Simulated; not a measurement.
Ce:
```
Ce
1.0
    2.76283     1.59829     0.00000
   -2.76283     1.59829     0.00000
   -1.84616     0.00000     2.61008
Ce
1
Direct
  0.00000   0.00000   0.50000
```

Relaxed with LDA. Special points in fractions of this cell's reciprocal vectors: Γ (0.000, 0.000, 0.000); C (0.376, 0.376, 0.000); C2 (-0.376, 0.624, 0.000); Y2 (-0.500, 0.500, 0.000); M2 (-0.500, 0.500, 0.500); D (-0.250, 0.750, 0.500); D2 (0.250, 0.250, 0.500); A (0.000, 0.000, 0.500); L2 (0.000, 0.500, 0.500); V2 (0.000, 0.500, 0.000).

Problem. List the band energies nearest the Fermi level at these points for LDA (plane waves, PAW).

Solution. In eV from the Fermi level; about four levels below and three above (degenerate sets whole), none deeper than 8.9 eV; points with the same levels are listed once.

| k | below | above |
|---|---|---|
| Γ | -2.49 -0.39 | 0.38 0.38 0.39 |
| C | -2.65 -0.56 | 0.47 0.68 0.68 |
| Y2 | -3.51 -2.85 | 0.51 0.69 0.70 |
| M2 | -2.34 -0.29 | 0.46 0.46 0.91 |
| D | -1.40 -0.05 -0.05 | 0.14 0.80 0.80 |
| A | -2.33 -0.29 | 0.46 0.47 0.91 |
| L2 | -3.50 -2.85 | 0.52 0.69 0.70 |
| V2 | -2.34 -0.29 | 0.46 0.47 0.91 |

Space group I4/mmm (nearly fcc (Cu type)). The cell lies within 0.08 Å of space group Fm-3m (fcc (Cu type)), so the lower symmetry may be a remainder of the relaxation. The cell keeps a stress of up to 0.2 GPa. Symmetry was held in the LDA relaxation. The run is not spin-polarised. The 4f shell is in the valence. No Hubbard U is applied. Point labels and valley counts follow the cell and symmetry of the run, lower than the named group. Scalar-relativistic: spin–orbit coupling is off unless named, which matters more the heavier the elements.

Potentials: the later of the program's two PAW sets.
